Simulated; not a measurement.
Gd (fcc (Cu type), Fm-3m) under volume change, r²SCAN (plane waves, PAW), scaled uniformly.

```tsv
V (Å³/atom)	E − E(relaxed) (meV/atom)	P (GPa)
31.459	33.8	3.75
32.496	14.3	2.31
33.533	3.4	1.07
34.571	0.0	0.00
35.608	[?]	[?]
36.645	12.4	-1.86
37.682	[?]	[?]
```

Q: Complete the blanks.

A: 
- 35.608, E − E(relaxed) (meV/atom): 3.2
- 35.608, P (GPa): -0.97
- 37.682, E − E(relaxed) (meV/atom): 27.1
- 37.682, P (GPa): -2.65

Q: What does a third-order Birch–Murnaghan fit give for V₀, B₀ and B′?

A: V₀ = 34.56 Å³/atom, B₀ = 34.7 GPa, B′ = 3.0.

The cell is a constructed one: a structure type filled with these elements; the Crystallography Open Database copy checked does not list it. It is not the phase usual at ambient conditions (space group No. 194). Symmetry was held in the r²SCAN relaxation; whether a distortion lowers the energy is not shown. The final state is ferromagnetic, chosen from 3 collinear starts compared on coarse meshes (ties went to the first, and starts can fall back to one state), not a proven ground state. Caveat: open 4f shells can settle in a state that is not the lowest. Other orbital occupations within this spin state were not tried. No Hubbard U is applied. Scalar-relativistic: spin–orbit coupling is off unless named, which matters more the heavier the elements.

Potentials: the later of the program's two PAW sets.
